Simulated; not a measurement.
### Question
Each is relaxed and computed with PBEsol in a plane-wave PAW code. Which alone has an imaginary phonon mode on a q-mesh?
(A) YSiNO2, P4/mmm (Y on 1b, Si on 1c, N on 1d, O on 2f)
(B) SiBCN, P3m1 (B on 1b, Si on 1c, C on 1b, N on 1c)
(C) LaN, zinc blende
(D) Si3N4, P6_3/m (Si on 6h, N on 2d, N on 6h)

### Answer
A, YSiNO2, P4/mmm (Y on 1b, Si on 1c, N on 1d, O on 2f). YSiNO2: gap 1.51 eV (indirect), lowest mode -256 cm⁻¹; Si3N4: gap 4.19 eV (indirect), lowest mode 0 cm⁻¹; SiBCN: gap 2.40 eV (indirect), lowest mode 0 cm⁻¹; LaN: gap 1.07 eV (indirect), lowest mode 0 cm⁻¹. Typed or built starts, not in the databases checked: YSiNO2, P4/mmm (Y on 1b, Si on 1c, N on 1d, O on 2f); SiBCN, P3m1 (B on 1b, Si on 1c, C on 1b, N on 1c); LaN, zinc blende. Unstable at this level: YSiNO2, P4/mmm (Y on 1b, Si on 1c, N on 1d, O on 2f). All cells were relaxed under the symmetry of their starts (and spin orders); stability against distortions was not tested throughout. Rows with no word on spin ran without spin polarisation. Spin–orbit coupling is left out wherever it is not named.

Potentials: the earlier of the program's two PAW sets. The files were generated under PBE; for other functionals the program regenerates the frozen cores, and for LDA and PBEsol the local potential too.
